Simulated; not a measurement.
How the vibrations of SrTl change with volume

These are results of an electronic-structure code, DFT LDA, scalar-relativistic, plane waves, PAW, not measurements. Settings: 420 eV plane-wave cutoff, Γ-centred 10×10×10 mesh, Fermi-Dirac smearing of 0.15 eV. No spin polarisation. Phonons by linear response, acoustic sum rule imposed.

The cell, relaxed at this level:
```
Sr Tl
1.0
     3.95534    0.00000    0.00000
     0.00000    3.95534    0.00000
     0.00000    0.00000    3.95534
Sr Tl
1 1
Direct
  0.00000 0.00000 0.00000
  0.50000 0.50000 0.50000
```

In a metal, frequencies depend on the k mesh and the smearing, soft modes most. Spin–orbit coupling is left out, which can shift energies with elements as heavy as these.

Cells at 0.98 and 1.02 times the equilibrium volume were relaxed in shape and atoms as far as symmetry leaves them free; γ = −d ln ν / d ln V, modes matched by rank.

Problem. Give the optical frequencies at Γ (cm⁻¹) at the three volumes and the mode Grüneisen parameters.

Solution.
| 0.98 V | V | 1.02 V | γ | degeneracy |
| --- | --- | --- | --- | --- |
| 99 | 95 | 92 | 1.90 | 3 |

Problem. What pressures hold the two strained cells, and what bulk modulus follows?

Solution. 0.74 GPa at 0.98 V and -0.65 GPa at 1.02 V, so B = −dP/d ln V ≈ 35 GPa.

Wall times, where recorded: LDA single point (2 runs, 2 atoms), 3.3 to 3.4 s each; LDA cell relaxation (2 atoms), 11 s; LDA phonon run (3 runs), 35 to 36 s each. They ran on one thread of Arm Neoverse V1. The times give a sense of scale, and aren't a controlled comparison. The hosts were shared with other jobs. The program was a development build.
